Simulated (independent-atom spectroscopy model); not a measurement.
Calculated for a thin film: kinematic factor at the mean atomic weight, Rutherford cross section in the laboratory frame with L'Ecuyer screening, area = atoms × cross section. Energy loss, isotope splitting and nuclear resonances are left out, resolution is ideal, and atoms about as light as the ion give no peak. Conditions: 1 MeV ⁴He ions, scattering angle 120°.

Question: Which composition gives this spectrum?

```csv
energy (keV),relative intensity
134,0.059
847,21.2
901,24.8
933,100.0
```

In this model the signal per atom, relative to the largest, is 0.00117 for the peak at 134, 0.212 for the peak at 847, 0.495 for the peak at 901, 1.00 for the peak at 933.

A. Li₂Yb₂In₃Ge
B. Li₂Yb₄In₂Ge
C. LiYb₂InGe₂
D. Li₂Yb₄InGe

Answer: C. Assignments: 134 Li, 847 Ge, 901 In, 933 Yb. Intensity over signal per atom gives Li 0.059/0.00117 ≈ 50, Ge 21.2/0.212 ≈ 100, In 24.8/0.495 ≈ 50, Yb 100.0/1.00 ≈ 100, in the ratio 1 : 2 : 1 : 2.
